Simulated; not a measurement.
# Polymorphs and borrowed structures of SrTe

SrTe was placed in 9 structures, taken from a database of computed structures, borrowed from other compounds or built from prototypes, and relaxed with PBEsol and then r2SCAN+rVV10, symmetry kept. Energies are static, from a final single point; gaps are the least over its mesh and special points. Computed values for non-magnetic cells; some structures come from databases, others from prototypes and may be hypothetical.

```json
{"start": "TlCl type (No. 63)", "ends in": "Cmcm", "volume (Å³/atom)": "35.49", "energy, r2SCAN+rVV10 (meV/atom)": "153", "gap, r2SCAN+rVV10 (eV)": "1.73", "shaken (PBEsol)": "falls 131 meV"}
{"start": "database cell Fm-3m (2 atoms)", "ends in": "Fm-3m", "volume (Å³/atom)": "37.04", "energy, r2SCAN+rVV10 (meV/atom)": "0", "gap, r2SCAN+rVV10 (eV)": "2.08", "shaken (PBEsol)": "returns (8 atoms)"}
{"start": "CsCl type", "ends in": "Pm-3m", "volume (Å³/atom)": "33.30", "energy, r2SCAN+rVV10 (meV/atom)": "251", "gap, r2SCAN+rVV10 (eV)": "0.84", "shaken (PBEsol)": "falls 184 meV"}
{"start": "FeSi type (No. 198)", "ends in": "Fm-3m", "volume (Å³/atom)": "37.05", "energy, r2SCAN+rVV10 (meV/atom)": "0", "gap, r2SCAN+rVV10 (eV)": "2.08", "shaken (PBEsol)": "returns (16 atoms)"}
{"start": "rocksalt", "ends in": "Fm-3m", "volume (Å³/atom)": "37.04", "energy, r2SCAN+rVV10 (meV/atom)": "0", "gap, r2SCAN+rVV10 (eV)": "2.08", "shaken (PBEsol)": "returns (16 atoms)"}
{"start": "4H polytype", "ends in": "P6_3mc", "volume (Å³/atom)": "44.38", "energy, r2SCAN+rVV10 (meV/atom)": "288", "gap, r2SCAN+rVV10 (eV)": "2.38", "shaken (PBEsol)": "falls 254 meV"}
{"start": "zincblende", "ends in": "F-43m", "volume (Å³/atom)": "50.81", "energy, r2SCAN+rVV10 (meV/atom)": "376", "gap, r2SCAN+rVV10 (eV)": "3.16", "shaken (PBEsol)": "returns (16 atoms)"}
{"start": "InSe type (No. 12)", "ends in": "Cmcm", "volume (Å³/atom)": "35.50", "energy, r2SCAN+rVV10 (meV/atom)": "153", "gap, r2SCAN+rVV10 (eV)": "1.74", "shaken (PBEsol)": "falls 131 meV"}
{"start": "wurtzite", "ends in": "P6_3/mmc", "volume (Å³/atom)": "45.60", "energy, r2SCAN+rVV10 (meV/atom)": "192", "gap, r2SCAN+rVV10 (eV)": "2.45", "shaken (PBEsol)": "returns (16 atoms)"}
```
Energies count from the lowest cell; the last column tells what a randomly displaced small cell does when relaxed without symmetry, which tests only the distortions that fit it.

Of the symmetric cells the lowest is the one started from rocksalt, which ends in Fm-3m (No. 225), 153 meV an atom below the next (TlCl type (No. 63)). With PBEsol some shaken cells land within 15 meV an atom of the lowest symmetric one. Other structures, not tried here, could lie lower.

The start from database cell Fm-3m (2 atoms), FeSi type (No. 198) relaxes into the same structure as rocksalt. The start from InSe type (No. 12) relaxes into the same structure as TlCl type (No. 63). The falls are PBEsol's, in meV an atom on the shaken cell's own mesh; a cell that falls isn't a minimum, and its place in the table may change once it distorts.

The cells in order of energy (the first three):
- rocksalt: Fm-3m, 37.04 Å³ an atom. Sr has 6 Te at 3.33 Å; Te has 6 Sr at 3.33 Å.
- TlCl type (No. 63): Cmcm, 35.49 Å³ an atom. Sr is surrounded by 7 Te at 3.30–3.82 Å; Te is surrounded by 7 Sr at 3.30–3.82 Å.
- wurtzite: P6_3/mmc, 45.60 Å³ an atom. Sr is surrounded by 5 Te at 3.26–3.31 Å; Te is surrounded by 5 Sr at 3.26–3.31 Å.

The lowest symmetric cell:
```xyz
2
Lattice="0.0000 3.3334 3.3334 3.3334 0.0000 3.3334 3.3334 3.3334 0.0000" Properties=species:S:1:pos:R:3 pbc="T T T"
Sr    0.0000    0.0000    0.0000
Te    3.3334    3.3334    3.3334
```

Spin-orbit coupling is left out, which matters wherever the heavy atoms make up the band edges.

Wall-clock times: r2SCAN+rVV10 single point (9 runs, 2 to 8 atoms), 4.3 to 43 s each on 2 threads; r2SCAN+rVV10 relaxation (9 runs, 2 to 8 atoms), 10 s to 2.1 min each on 2 threads; PBEsol relaxation (18 runs, 2 to 16 atoms), 2.2 s to 2.7 min each on 2 threads, plus one NVIDIA H100 GPU for 6 of the runs. They ran on 2 threads of various AMD EPYC, Arm Neoverse and Intel Xeon processors, plus one NVIDIA H100 GPU for 6 of the runs. Launch command of the longest: `dft run input.yaml --threads 2 --pin off --max-ram 2211MiB --backend cpu --events-out ev --progress --plain --runs-dir out`. Each time covers all that its run computed. The hosts were shared with other jobs. The program was a development build.
